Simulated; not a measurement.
Formation energies at 0 K from r²SCAN in a plane-wave PAW code, against the elements in the same set-up, with no fitted corrections:

```csv
phase,ΔH_f (eV/atom)
"VGe3, A15 (Cr3Si type)",0.264
"V3Ge, A15 (Cr3Si type)",-0.385
"VGe2, P6_222 (V on 3c, Ge on 6i)",-0.133
"V5Ge3, I4/mcm (V on 16k, V on 4b, Ge on 8h, Ge on 4a)",-0.413
```

Is V5Ge3, I4/mcm (V on 16k, V on 4b, Ge on 8h, Ge on 4a) stable against these phases and the elements?

The lowest competing mixture is 0.83 V3Ge + 0.17 Ge (fractions of atoms) at -0.321 eV/atom, so it lies 92 meV/atom below it and is stable within this set. The full set behind this holds at least three quarters of the ordered compounds of these elements in the selection from the Crystallography Open Database that was checked; others could change the result.

Spin orders computed, not proven ground states: VGe3, A15 (Cr3Si type) ferromagnetic; V3Ge, A15 (Cr3Si type) ferromagnetic; VGe2, P6_222 (V on 3c, Ge on 6i) ferromagnetic. Standing as an ambient phase not checked: V5Ge3, I4/mcm (V on 16k, V on 4b, Ge on 8h, Ge on 4a); VGe3, A15 (Cr3Si type); V3Ge, A15 (Cr3Si type); VGe2, P6_222 (V on 3c, Ge on 6i). All cells were relaxed under the symmetry of their starts (and spin orders); stability against distortions was not tested throughout. Rows with no word on spin ran without spin polarisation. Spin–orbit coupling is left out wherever it is not named.

Potentials: the later of the program's two PAW sets.

Formation energies count from the lowest solids of the elements computed at the same level, not from gases.
